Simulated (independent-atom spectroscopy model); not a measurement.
## Sr₂HoBiO₆: ion backscattering

Material: Sr₂HoBiO₆, density 6.993 g/cm³ (from a DFT-relaxed cell). Calculated for a thin film: kinematic factor at the mean atomic weight, Rutherford cross section in the laboratory frame with L'Ecuyer screening, area = atoms × cross section. Energy loss, isotope splitting and nuclear resonances are left out, resolution is ideal, and atoms about as light as the ion give no peak.

Conditions: 1 MeV ⁴He ions, scattering angle 165°.

| energy (keV) | assignment | relative intensity | kinematic factor | cross section (b/sr) |
| --- | --- | --- | --- | --- |
| 366 | O | 5.1 | 0.3659 | 0.302 |
| 835 | Sr | 42.8 | 0.8355 | 7.61 |
| 909 | Ho | 65.7 | 0.9090 | 23.4 |
| 927 | Bi | 100.0 | 0.9275 | 35.6 |
